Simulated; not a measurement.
In r²SCAN in a plane-wave PAW code, CoW in the orthorhombic phase (Cmcm; W on 4c, Co on 4c) relaxes to a = 2.683 Å, b = 9.450 Å, c = 4.106 Å. Against the elements it lies at 0.26 eV/atom, with no fitted shifts.

Electronic character: metallic (no gap). The magnetic state found is ferromagnetic. The net moment is 0.38 μB per atom.

The start of the workflow was typed in or built on a structure type; neither database checked (COD, Materials Project) lists it. Whether it is the stable phase at ambient conditions was not checked. The r²SCAN relaxation kept the symmetry of its start; its stability against distortions is not shown here. Magnetic state: ferromagnetic, the only order run, not a proven ground state. Its formation energy is positive at this level, so the cell may be metastable or incomplete. Other orbital occupations within this spin state were not tried. For itinerant 3d metals, meta-GGAs of the SCAN family and hybrids are commonly reported to give too large moments. Axis ratios of metals converge slowly with the k-mesh, so a and c are less sure than the volume. The references are the lowest solids computed at this level, not always the standard phases. Spin–orbit coupling is left out wherever it is not named.

Potentials: the later of the program's two PAW sets.
